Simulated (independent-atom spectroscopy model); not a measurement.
Simulated characterisation of DyNiSn

Density 9.288 g/cm³ (from a cell in the Crystallography Open Database); formula mass 340 g/mol; mass fractions Dy 47.8 %, Ni 17.3 %, Sn 34.9 %.

**Microprobe k-ratios.** Simulated microprobe data: single-scattering Monte Carlo (8000 tracks, Dirac elastic cross sections, Joy-Luo stopping), k-ratios against notional pure-element standards, absorption on the way out, no fluorescence or Coster-Kronig feeding. H to Be give no line.

Beam 20 keV at normal incidence, take-off angle 52.5°.

```csv
line,mass share (%),k-ratio,k / mass fraction,escaping fraction,mean depth (nm)
Dy Lα,47.8,0.441,0.92,0.93,240
Ni Kα,17.3,0.197,1.14,0.95,240
Sn Lα,34.9,0.320,0.92,0.80,280
```

**Electron backscattering and penetration.** Simulated by single-scattering Monte Carlo in a thick homogeneous target (6000 tracks per energy, so values carry statistical noise): Dirac partial-wave elastic cross sections of free atoms and continuous slowing down by the Joy-Luo formula, without straggling or secondary electrons. Tracks are followed down to 3 % of the beam energy or 100 eV, whichever is larger.

Beam tilt 0° from the normal.

| beam (keV) | backscatter coefficient | mean exit energy / beam energy | depth holding 99 % of tracks (nm) | median deposition depth (nm) | radius holding 90 % of exits (nm) |
| --- | --- | --- | --- | --- | --- |
| 15 | 0.41 | 0.74 | 640 | 190 | 340 |
| 20 | 0.42 | 0.74 | 1000 | 300 | 550 |
| 30 | 0.42 | 0.74 | 2000 | 570 | 1100 |

Time and hardware: of two timed runs behind this (inputs of 12 atoms), the shorter needed 0.92 s of wall time and the longer 2.5 s, on one thread of Intel Xeon at 2.6 GHz (Ice Lake). The hosts were shared with other jobs, which can slow a run.
